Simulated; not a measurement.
MoN$_{2}$ (R3m), relaxed and computed with several functionals (plane waves, PAW).

```json
[
 {"functional": "r²SCAN+D4", "a (Å)": "[?]", "c (Å)": "[?]", "V (Å³/atom)": "[?]", "ΔH_f (eV/atom)": "[?]", "spin order, net moment (μB/atom)": "[?]"},
 {"functional": "PBE+D3(BJ)", "a (Å)": "2.983", "c (Å)": "13.344", "V (Å³/atom)": "11.42", "ΔH_f (eV/atom)": "0.48", "spin order, net moment (μB/atom)": "ferromagnetic; net 0.31"},
 {"functional": "PBEsol", "a (Å)": "2.971", "c (Å)": "13.462", "V (Å³/atom)": "11.44", "ΔH_f (eV/atom)": "0.35", "spin order, net moment (μB/atom)": "ferromagnetic; net 0.29"}
]
```

Question: What belongs in the gaps?

Answer: 
- r²SCAN+D4, a (Å): 2.968
- r²SCAN+D4, c (Å): 14.235
- r²SCAN+D4, V (Å³/atom): 12.06
- r²SCAN+D4, ΔH_f (eV/atom): 0.35
- r²SCAN+D4, spin order, net moment (μB/atom): ferromagnetic; net 0.47

Spin orders computed, not proven ground states: MoN2, R3m (Mo on 3a, N on 3a, N on 3a) with r²SCAN+D4 ferromagnetic; MoN2, R3m (Mo on 3a, N on 3a, N on 3a) with PBE+D3(BJ) ferromagnetic; MoN2, R3m (Mo on 3a, N on 3a, N on 3a) with PBEsol ferromagnetic. Typed or built starts, not in the databases checked: MoN2, R3m (Mo on 3a, N on 3a, N on 3a). Weakly bound layers, chains or molecules computed without a dispersion correction, so cells and soft constants are ill determined: MoN2, R3m (Mo on 3a, N on 3a, N on 3a) with PBEsol. All cells were relaxed under the symmetry of their starts (and spin orders); stability against distortions was not tested throughout. Scalar-relativistic: spin–orbit coupling is off unless named, which matters more the heavier the elements.

Potentials: the earlier of the program's two PAW sets. The files were generated under PBE; for other functionals the program regenerates the frozen cores, and for LDA and PBEsol the local potential too.

The program is a plane-wave DFT code.

Formation energies count from the lowest solids of the elements computed at the same level, not from gases.
